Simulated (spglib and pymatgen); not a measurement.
**VCu$_{3}$S$_{4}$: a form to analyse**

```cif
data_Cu3S4V
_chemical_formula_sum 'V1 Cu3 S4'
_space_group_name_H-M_alt 'P-43m'
_space_group_IT_number 215
_space_group_name_Hall 'P -4 2 3'
_cell_length_a 5.36988
_cell_length_b 5.36988
_cell_length_c 5.36988
_cell_angle_alpha 90.000
_cell_angle_beta 90.000
_cell_angle_gamma 90.000
loop_
_atom_site_label
_atom_site_type_symbol
_atom_site_symmetry_multiplicity
_atom_site_Wyckoff_symbol
_atom_site_fract_x
_atom_site_fract_y
_atom_site_fract_z
_atom_site_occupancy
V1 V 1 a 0.00000 0.00000 0.00000 1
Cu1 Cu 3 d 0.00000 0.00000 0.50000 1
S1 S 4 e 0.23708 0.23708 0.23708 1
```

Which lines does a powder of this crystal give with neutron radiation (λ = 1.5401 Å)?

Simulated powder pattern, neutron, λ = 1.5401 Å (kinematic, ideal powder, no thermal factors, coherent scattering alone; the 30 strongest lines at most, above 1 %, up to 2θ = 90°):

| 2θ (°) | d (Å) | I/Imax (%) | hkl |
|---|---|---|---|
| 16.49 | 5.370 | 22 | (100) |
| 23.40 | 3.797 | 21 | (110) |
| 28.76 | 3.100 | 100 | (111) |
| 33.33 | 2.685 | 11 | (200) |
| 37.41 | 2.401 | 11 | (210) |
| 41.13 | 2.192 | 16 | (211) |
| 47.86 | 1.899 | 100 | (220) |
| 50.96 | 1.790 | 11 | (221)+(300) |
| 53.93 | 1.698 | 9.9 | (310) |
| 56.80 | 1.619 | 89 | (311) |
| 59.57 | 1.550 | 5.7 | (222) |
| 62.27 | 1.489 | 12 | (320) |
| 64.90 | 1.435 | 14 | (321) |
| 70.00 | 1.342 | 27 | (400) |
| 72.49 | 1.302 | 8.3 | (410)+(322) |
| 74.95 | 1.266 | 9.4 | (411)+(330) |
| 77.38 | 1.232 | 57 | (331) |
| 79.78 | 1.201 | 12 | (420) |
| 82.17 | 1.172 | 6.8 | (421) |
| 84.54 | 1.145 | 6.2 | (332) |
| 89.26 | 1.096 | 83 | (422) |

Coordinates from mp-3762 of the Materials Project (computed, not measured). (spglib and pymatgen; tolerance 0.01 Å.)
